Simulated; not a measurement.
SnC:
```cif
data_CSn
_chemical_formula_sum 'Sn1 C1'
_space_group_name_H-M_alt 'Pm-3m'
_space_group_IT_number 221
_space_group_name_Hall '-P 4 2 3'
_cell_length_a 3.05650
_cell_length_b 3.05650
_cell_length_c 3.05650
_cell_angle_alpha 90.000
_cell_angle_beta 90.000
_cell_angle_gamma 90.000
loop_
_atom_site_label
_atom_site_type_symbol
_atom_site_symmetry_multiplicity
_atom_site_Wyckoff_symbol
_atom_site_fract_x
_atom_site_fract_y
_atom_site_fract_z
_atom_site_occupancy
Sn1 Sn 1 a 0.00000 0.00000 0.00000 1
C1 C 1 b 0.50000 0.50000 0.50000 1
```

Relaxed with PBEsol.

Task: Decompose the optical modes at the zone centre into irreducible representations, and say which are infrared and Raman allowed.

Result: Point group m-3m: Γ_opt = T1u. Infrared: T1u. Raman: none.

Task: Assign frequencies (DFPT, PBEsol in a plane-wave PAW code).

Result: T1u 172i cm⁻¹.

The cell is a constructed one: a structure type filled with these elements; neither database checked (COD, Materials Project) lists it. Its standing as an ambient phase is unchecked. The cell was relaxed with PBEsol under the symmetry of its start. At this level the phase is dynamically unstable (imaginary phonons). As this level gives no gap, phonon frequencies hold no LO–TO term and depend on the k-mesh and smearing (Fermi–Dirac, 0.1 eV here). Spin–orbit coupling is left out wherever it is not named.

Potentials: the earlier of the program's two PAW sets. The files were generated under PBE; for other functionals the program regenerates the frozen cores, and for LDA and PBEsol the local potential too.
